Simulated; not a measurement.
Bi2VTe4:
```
CELL_PARAMETERS angstrom
      4.32473     0.00000     0.00000
     -2.16237     3.74533     0.00000
      0.00000     0.00000    48.00000
ATOMIC_POSITIONS crystal
  Te 0.00000 0.00000 0.61204
  Bi 0.66667 0.33333 0.42430
  Te 0.66667 0.33333 0.52972
  Bi 0.33333 0.66667 0.57570
  Te 0.33333 0.66667 0.47028
  V  0.00000 0.00000 0.50000
  Te 0.00000 0.00000 0.38796
```
The run is spin-polarised; directions of the spins, atom by atom: 0 0 0 0 0 ↑ 0.
The layer is periodic in x and y and isolated along z.

Relaxed with PBE.

**Question.** All from the unnamed program at the PBE level (PAW), unless another level is named. Give the band gap.

**Answer.** 0.16 eV (indirect).

**Question.** And the electron affinity (Kohn–Sham)?

**Answer.** 3.90 eV.

**Question.** And the electron effective mass, in the valley on the Γ–M line, 17 % of the way from Γ?

**Answer.** 0.13 along x, 0.14 along y (mₑ).

**Question.** And the hole effective mass, in the valley off the standard path, at k = (-0.120, 0.167, 0.000)?

**Answer.** 0.72 along x, 0.60 along y (mₑ).

Space group P-3m1 (MnBi2Te4-type). The layer was typed in or built on a layer type; whether it exists free-standing was not checked. The PBE relaxation kept the symmetry of its start; its stability against distortions is not shown here. The final state is ferromagnetic, chosen from 3 collinear starts compared on coarse meshes (ties went to the first, and starts can fall back to one state), not a proven ground state. No Hubbard U is applied. Scalar-relativistic: spin–orbit coupling is off unless named, which matters more the heavier the elements.

Potentials: the later of the program's two PAW sets.
